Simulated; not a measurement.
Data:

CdF₂:
```yaml
crystal:
  lattice:
    - [0.00000, 2.69196, 2.69196]
    - [2.69196, 0.00000, 2.69196]
    - [2.69196, 2.69196, 0.00000]
  atoms:
    - { symbol: Cd, position: [0.00000, 0.00000, 0.00000] }
    - { symbol: F, position: [0.25000, 0.25000, 0.25000] }
    - { symbol: F, position: [0.75000, 0.75000, 0.75000] }
```

This is the PBEsol-relaxed structure.

Problem. All from PBEsol (plane waves, PAW), unless another level is named. Estimate the Born charges (a third of the trace).

Solution. Cd +2.47, F -1.24 e.

Problem. Predict the electronic dielectric constant ε∞ (DFPT).

Solution. 2.91.

Space group Fm-3m (fluorite). The PBEsol relaxation kept the symmetry of its start. Scalar-relativistic: spin–orbit coupling is off unless named, which matters more the heavier the elements.

Potentials: the later of the program's two PAW sets.
